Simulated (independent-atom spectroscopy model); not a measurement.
X-ray reflectivity of PbS / WSe₂ / Si

Simulated: specular X-ray reflectivity by Parratt recursion with Névot-Croce roughness and Henke factors; no beam divergence or background; θ is the grazing angle of incidence, not 2θ. Photon energy 8047.8 eV; layers from the top.

```csv
layer,density (g/cm³),thickness (nm),roughness of its top (nm)
PbS,7.27,4.76,0.89
WSe₂,8.56,2.69,0.41
Si,2.33,substrate,0.9
```

(θ (°), log₁₀ R): (0.100, -0.03), (0.150, -0.04), (0.200, -0.07), (0.250, -0.17), (0.300, -0.30), (0.350, -0.47), (0.400, -0.69), (0.450, -0.97), (0.500, -1.32), (0.550, -1.78), (0.600, -2.42), (0.650, -3.65), (0.700, -3.46), (0.750, -2.87), (0.800, -2.69), (0.850, -2.66), (0.900, -2.71), (0.950, -2.83), (1.000, -3.01), (1.050, -3.25), (1.100, -3.55), (1.150, -3.95), (1.200, -4.51), (1.250, -5.49), (1.300, -6.17), (1.350, -5.22), (1.400, -4.98), (1.450, -4.93), (1.500, -4.98), (1.550, -5.11), (1.600, -5.28), (1.650, -5.48), (1.700, -5.66), (1.750, -5.78), (1.800, -5.84), (1.850, -5.88), (1.900, -5.92), (1.950, -5.99), (2.000, -6.09), (2.050, -6.22)

The reflectivity stays below one half from 0.35° on. Away from its ends the grid shows 2 minima deeper than 0.02 in log₁₀ R, and log₁₀ R is -6.2 at 2.05°.
